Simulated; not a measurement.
GaAs (zinc blende, F-43m) at seven volumes, plane-wave PAW HSE06, scaled uniformly. One row is withheld.

| V (Å³/atom) | P (GPa) | gap on the k-mesh (eV) |
|---|---|---|
| 20.875 | 8.44 | 1.90 |
| 21.563 | 5.15 | 1.82 |
| 22.251 | ? | ? |
| 22.939 | -0.01 | 1.29 |
| 23.627 | -2.00 | 1.04 |
| 24.315 | -3.70 | 0.81 |
| 25.004 | -5.13 | 0.58 |

Q: Fit the shown pressures and predict the withheld one.

A: Third-order Birch–Murnaghan: P = (3/2)B₀(x^(7/2) − x^(5/2))[1 + (3/4)(B′ − 4)(x − 1)] with x = (V₀/V)^(2/3). Least squares on the six rows gives V₀ = 22.938 Å³/atom, B₀ = 72.32 GPa, B′ = 4.54. At V = 22.251, x = 1.0205 and P = 2.36 GPa. The run itself gave 2.36 GPa.

Q: Do the same for the gap.

A: A parabola in y = ln(V/V₀) gives E_g = 1.31 + (-7.8)y + (-11)y² eV; at y = -0.0304 that is 1.53 eV. The run gave 1.55 eV. The parabola is only a rough guide: between the two smallest volumes the gap rises much less than before, since the conduction-band minimum moves away from Γ under compression, and a smooth curve can't follow that kink.

The HSE06 relaxation kept the symmetry of its start. Spin–orbit coupling is left out wherever it is not named.

Potentials: the earlier of the program's two PAW sets. The files were generated under PBE; for other functionals the program regenerates the frozen cores, and for LDA and PBEsol the local potential too.
